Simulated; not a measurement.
AlN (rock salt), relaxed and computed with several functionals (plane waves, PAW). Much of their spread follows the volume that each gives.

```tsv
functional	V (Å³/atom)	B₀ by P(V) fit (GPa)
HSE06	8.18	280
PBEsol	8.27	263
PBE	8.43	?
r²SCAN	8.23	276
```

Question: Fit a straight line to ln B₀ against ln V and predict the withheld value.

Answer: Least squares on the 3 shown rows: ln B₀ = -5.58 × ln V + (17.368), with a scatter of 1 %. For PBE this gives 238. The run itself gave 251, outside the scatter of the fitted rows. But PBE's volume lies well beyond theirs, and three points so close together fix the slope poorly, so a miss of this size is no sign that PBE departs from the trend.

Not the usual ambient phase: AlN, rock salt. All cells were relaxed under the symmetry of their starts (and spin orders); stability against distortions was not tested throughout.

Potentials: the later of the program's two PAW sets.

The program is a plane-wave DFT code.
